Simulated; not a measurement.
## C in Fm-3m

```cif
data_C4
_chemical_formula_sum 'C4'
_space_group_name_H-M_alt 'Fm-3m'
_space_group_IT_number 225
_space_group_name_Hall '-F 4 2 3'
_cell_length_a 3.23515
_cell_length_b 3.23515
_cell_length_c 3.23515
_cell_angle_alpha 90.000
_cell_angle_beta 90.000
_cell_angle_gamma 90.000
loop_
_atom_site_label
_atom_site_type_symbol
_atom_site_symmetry_multiplicity
_atom_site_Wyckoff_symbol
_atom_site_fract_x
_atom_site_fract_y
_atom_site_fract_z
_atom_site_occupancy
C1 C 4 a 0.00000 0.00000 0.00000 1
```

Problem. How many optical modes are there at Γ, of which symmetry, and which show in IR and Raman spectra?

Solution. Point group m-3m, 1 atom in the primitive cell, 3 modes. Γ = T1u. Acoustic: T1u. IR active: none. Raman active: none. Silent: none. (Labels as in phonopy's character tables, standard setting.)

Relaxed structure: PBE+D3(BJ), not spin-polarised. The cell is a decorated prototype, which may or may not be a known phase. Analysis: spglib and pymatgen, 0.01 Å.
